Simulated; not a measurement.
# Two runs on BiB

The cell was built from the rocksalt type and relaxed in the same program, and has space group Fm-3m; it needn't be a known or the stable phase.

First run: DFT, PBEsol, all-electron LAPW, scalar-relativistic.

Command: `dft run input.yaml --threads 1 --pin off --max-ram 2048MiB --backend cpu --events-out ev --progress --plain --runs-dir out` The run took 16 s on 1 thread of Arm Neoverse V1 (shared host), peak memory 0.33 GiB.

```yaml
crystal:
  lattice:
    - [0.0, 2.6380753196, 2.6380753196]
    - [2.6380753196, 0.0, 2.6380753196]
    - [2.6380753196, 2.6380753196, 0.0]
  atoms:
    - { symbol: B, position: [0.0, 0.0, 0.0] }
    - { symbol: Bi, position: [0.5, 0.5, 0.5] }
kpoints:
  mp_grid: { grid: [12, 12, 12] }
  band_path:
    path:
      - [0.0, 0.0, 0.0]
      - [0.5, 0.0, 0.5]
      - [0.625, 0.25, 0.625]
      - [0.375, 0.375, 0.75]
      - [0.0, 0.0, 0.0]
      - [0.5, 0.5, 0.5]
      - [0.5, 0.25, 0.75]
      - [0.5, 0.0, 0.5]
    npoints: 5
scf:
  occupations: { method: fermi_dirac, width: 0.05 }
hamiltonian:
  xc: pbesol
  pseudopotentials: { kind: all_electron, lapw: { basis_error: 0.001 } }
output:
  forces: true
  stress: true
  eigenvalues: true
```

Result: converged; pressure -3.27 GPa; no gap on the k mesh; 9 SCF iterations.

Spin–orbit coupling is left out, though it moves levels of the heavy atoms by tenths of an eV or more.

The input is then changed:

```diff
@@ -8,5 +8,5 @@
     - { symbol: Bi, position: [0.5, 0.5, 0.5] }
 kpoints:
-  mp_grid: { grid: [12, 12, 12] }
+  mp_grid: { grid: [8, 8, 8] }
   band_path:
     path:
@@ -21,7 +21,7 @@
     npoints: 5
 scf:
-  occupations: { method: fermi_dirac, width: 0.05 }
+  occupations: { method: methfessel_paxton, width: 0.001 }
 hamiltonian:
-  xc: pbesol
+  xc: revpbe
   pseudopotentials: { kind: all_electron, lapw: { basis_error: 0.001 } }
 output:
```

Q: Predict the outcome of the changed run.

A: It converged; pressure 1.34 GPa; no gap on the k mesh; 7 SCF iterations.
